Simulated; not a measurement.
Input, command and steps of a relaxation.

```yaml
crystal:
  lattice:
    - [3.8067945446, 0.0, 0.0]
    - [0.0, 3.8067945446, 0.0]
    - [0.0, 0.0, 3.8067945446]
  atoms:
    - { symbol: Re, position: [0.0, 0.0, 0.0] }
    - { symbol: Rh, position: [0.0, 0.5, 0.5] }
    - { symbol: Rh, position: [0.5, 0.0, 0.5] }
    - { symbol: Rh, position: [0.5, 0.5, 0.0] }
basis:
  ecutwfc: 420
kpoints:
  mp_grid: { grid: [4, 4, 4] }
hamiltonian:
  xc: pbe
scf:
  occupations: { method: gaussian, width: 0.1 }
  lower_state_search: "off"
output:
  forces: true
  stress: true
  eigenvalues: true
relax:
  adjacent_minimum: "off"
  f_tol: 0.04
  max_steps: 70
  cell: { stress_tol: 0.4 }
```

```bash
dft run input.yaml --threads 1 --pin off --max-ram 2560MiB --backend cpu --events-out ev --progress --plain --runs-dir out
```

Level of theory: DFT PBE, scalar-relativistic, plane waves, PAW.

Of 5 frames 5 are shown, positions in Å and forces in eV/Å; the SCF threshold varies from step to step. Steps run on the plane waves of an earlier cell, with a Pulay correction in the pressure. The basis is chosen afresh for the last frame, the zero of the energies, and at times for earlier ones too; energy and pressure step there, also at an unchanged geometry. The mark taken_back stands on steps that the optimiser undid.

```xyz
4
Lattice="3.8068 0.0000 0.0000 0.0000 3.8068 0.0000 0.0000 0.0000 3.8068" Properties=species:S:1:pos:R:3:forces:R:3 pbc="T T T" step=1 free_energy_over_end_meV_per_atom=8.78 pressure_GPa=7.99
Re    0.0000    0.0000    0.0000    0.0000    0.0000    0.0000
Rh    0.0000    1.9034    1.9034    0.0000    0.0000    0.0000
Rh    1.9034    0.0000    1.9034    0.0000    0.0000    0.0000
Rh    1.9034    1.9034    0.0000    0.0000    0.0000    0.0000
4
Lattice="3.8780 0.0000 0.0000 0.0000 3.8780 0.0000 0.0000 0.0000 3.8780" Properties=species:S:1:pos:R:3:forces:R:3 pbc="T T T" step=2 free_energy_over_end_meV_per_atom=11.65 pressure_GPa=-8.01 taken_back
Re    0.0000    0.0000    0.0000    0.0000    0.0000    0.0000
Rh    0.0000    1.9390    1.9390    0.0000    0.0000    0.0000
Rh    1.9390    0.0000    1.9390    0.0000    0.0000    0.0000
Rh    1.9390    1.9390    0.0000    0.0000    0.0000    0.0000
4
Lattice="3.8417 0.0000 0.0000 0.0000 3.8417 0.0000 0.0000 0.0000 3.8417" Properties=species:S:1:pos:R:3:forces:R:3 pbc="T T T" step=3 free_energy_over_end_meV_per_atom=0.34 pressure_GPa=-0.44
Re    0.0000    0.0000    0.0000    0.0000    0.0000    0.0000
Rh    0.0000    1.9209    1.9209    0.0000    0.0000    0.0000
Rh    1.9209    0.0000    1.9209    0.0000    0.0000    0.0000
Rh    1.9209    1.9209    0.0000    0.0000    0.0000    0.0000
4
Lattice="3.8399 0.0000 0.0000 0.0000 3.8399 0.0000 0.0000 0.0000 3.8399" Properties=species:S:1:pos:R:3:forces:R:3 pbc="T T T" step=4 free_energy_over_end_meV_per_atom=0.30 pressure_GPa=-0.02
Re    0.0000    0.0000    0.0000    0.0000    0.0000    0.0000
Rh    0.0000    1.9199    1.9199    0.0000    0.0000    0.0000
Rh    1.9199    0.0000    1.9199    0.0000    0.0000    0.0000
Rh    1.9199    1.9199    0.0000    0.0000    0.0000    0.0000
4
Lattice="3.8399 0.0000 0.0000 0.0000 3.8399 0.0000 0.0000 0.0000 3.8399" Properties=species:S:1:pos:R:3:forces:R:3 pbc="T T T" step=5 free_energy_over_end_meV_per_atom=0.00 pressure_GPa=-0.03
Re    0.0000    0.0000    0.0000    0.0000    0.0000    0.0000
Rh    0.0000    1.9199    1.9199    0.0000    0.0000    0.0000
Rh    1.9199    0.0000    1.9199    0.0000    0.0000    0.0000
Rh    1.9199    1.9199    0.0000    0.0000    0.0000    0.0000
```

The start puts this composition into another compound's structure type, which needn't suit it. At the end the space group is Pm-3m (tolerance 0.05 Å).

It took 12 s on 1 thread of Arm Neoverse N1, with other jobs on the host, peak memory 0.32 GiB.

The k mesh is coarse. Spin–orbit coupling is left out, which can shift energies with elements as heavy as these.